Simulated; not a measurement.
A starting guess for AlMo₂C:

```yaml
crystal:
  lattice:
    - [3.04755, 0.00000, 0.00000]
    - [-1.52378, 2.63926, 0.00000]
    - [0.00000, 0.00000, 13.14887]
  atoms:
    - { symbol: Al, position: [0.66667, 0.33333, 0.25000] }
    - { symbol: Al, position: [0.33333, 0.66667, 0.75000] }
    - { symbol: Mo, position: [0.66667, 0.33333, 0.91065] }
    - { symbol: Mo, position: [0.33333, 0.66667, 0.08935] }
    - { symbol: Mo, position: [0.33333, 0.66667, 0.41065] }
    - { symbol: Mo, position: [0.66667, 0.33333, 0.58935] }
    - { symbol: C, position: [0.00000, 0.00000, 0.00000] }
    - { symbol: C, position: [0.00000, 0.00000, 0.50000] }
```

Question: What pressure and largest force component does PBE in a plane-wave PAW code find here?

Answer: 2.4 GPa and 0.04 eV/Å.

Question: Cell and atoms are relaxed under the start's symmetry. What changes?

Answer: The volume grows by 1.0 % and the energy changes by -6 meV/atom; space group P6_3/mmc. Structure at the end of this first relaxation, on a coarse k-mesh:
```yaml
crystal:
  lattice:
    - [3.02344, 0.00000, 0.00000]
    - [-1.51172, 2.61837, 0.00000]
    - [0.00000, 0.00000, 13.49144]
  atoms:
    - { symbol: Al, position: [0.66667, 0.33333, 0.25000] }
    - { symbol: Al, position: [0.33333, 0.66667, 0.75000] }
    - { symbol: Mo, position: [0.66667, 0.33333, 0.91104] }
    - { symbol: Mo, position: [0.33333, 0.66667, 0.08896] }
    - { symbol: Mo, position: [0.33333, 0.66667, 0.41104] }
    - { symbol: Mo, position: [0.66667, 0.33333, 0.58896] }
    - { symbol: C, position: [0.00000, 0.00000, 0.00000] }
    - { symbol: C, position: [0.00000, 0.00000, 0.50000] }
```

The start of the workflow was typed in or built on a structure type; neither database checked (COD, Materials Project) lists it. Whether it is the stable phase at ambient conditions was not checked. The cell was relaxed with PBE under the symmetry of its start; whether a distortion lowers the energy is not shown. No spin polarisation was allowed.

Potentials: the earlier of the program's two PAW sets.
